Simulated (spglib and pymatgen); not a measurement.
MnNi3 in Pm-3m

Space group Pm-3m (No. 221); a = 3.5435 Å, b = 3.5435 Å, c = 3.5435 Å, α = 90.00°, β = 90.00°, γ = 90.00°

```json
[
 {"atom": "Mn", "site": "1a", "symmetry": "m-3m", "x": "0.0000", "y": "0.0000", "z": "0.0000"},
 {"atom": "Ni", "site": "3c", "symmetry": "4/mm.m", "x": "0.0000", "y": "0.5000", "z": "0.5000"}
]
```

**Question.** What layers does a cut along (211) meet, and what is the surface unit cell?

**Answer.** Surface mesh 5.011 Å × 6.137 Å, angle 90.0°, area 30.76 Å². The stacking repeats (up to a lateral shift) every 1.447 Å. Layers (atoms within 0.1 Å grouped), per mesh:

```csv
layer,height (Å),atoms,gap to next (Å)
1,0.00,Ni Mn,0.72
2,0.72,Ni2,0.72
```

Coordinates from mp-11501 of the Materials Project (computed, not measured). By spglib and pymatgen, symprec 0.01 Å.
